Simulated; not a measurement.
A generated cell, not matched to a known phase here, of CaBe$_{2}$S$_{3}$: I-4m2 (No. 119), tI12; a = 3.6329 Å, b = 3.6329 Å, c = 16.7758 Å, α = 90.00°, β = 90.00°, γ = 90.00°; S 4f (0.500, 0.000, 0.113); S 2c (0.000, 0.500, 0.250); Be 4e (0.000, 0.000, 0.182); Ca 2b (0.000, 0.000, 0.500). All values below come from PBEsol (plane waves to 420 eV, PAW, scalar-relativistic). Element references, the lowest calculated here: Ca (Fm-3m), Be (P6₃/mmc), S (Fddd).

Give the formation energy of this I-4m2 form of CaBe2S3 from the elements at the level PBEsol.

-1.20 eV/atom.

A lower structure of this composition may exist.

Static energies, no anion corrections, no zero-point energy. Values are rounded to 0.01 eV/atom. Not shown to be the ambient phase of their composition (a lower form may be missing, and a cell relaxed within its start's symmetry can be a saddle point): CaBe2S3 (I-4m2). The compounds carry no spin polarisation.
